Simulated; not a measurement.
Question: Monolayer As (P-42_1m in the vacuum cell, 6 atoms; hypothetical pentagonal layer of the penta-graphene type: two As with 4 neighbours in the middle plane, four As with 3 neighbours outside) is relaxed with PBE in a plane-wave PAW code. What in-plane lattice and thickness result?

Answer: a = 5.725 Å; 2.68 Å between the outermost nuclei.

Electronic character: metallic. Work function: 4.22 eV. Gap with spin–orbit coupling: none.

The layer was typed in or built on a layer type; whether it exists free-standing was not checked. Symmetry was held in the PBE relaxation; whether a distortion lowers the energy is not shown. Spin–orbit coupling is left out wherever it is not named.

Potentials: the later of the program's two PAW sets.
